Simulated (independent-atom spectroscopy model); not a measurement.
**Ion backscattering of Cu₃AsS₄**

Material: Cu₃AsS₄, density 4.449 g/cm³ (from a cell in the Crystallography Open Database). Calculated for a thin film: kinematic factor at the mean atomic weight, Rutherford cross section in the laboratory frame with L'Ecuyer screening, area = atoms × cross section. Energy loss, isotope splitting and nuclear resonances are left out, resolution is ideal, and atoms about as light as the ion give no peak.

Input settings:

```yaml
task: "rbs"
elements: ["Cu", "As", "S"]
counts: [3, 1, 4]
density: 4.449   # g/cm^3
ion: "H"
ion_energy: 0.2   # MeV
scattering_angle: 170   # deg
```

Conditions: 0.2 MeV ¹H ions, scattering angle 170°.

```
energy (keV)  assignment  relative intensity  kinematic factor  cross section (b/sr)
       176.5           S                41.0            0.8827                  8.32
       187.8          Cu               100.0            0.9390                  27.0
       189.6          As                43.0            0.9480                  34.9
```
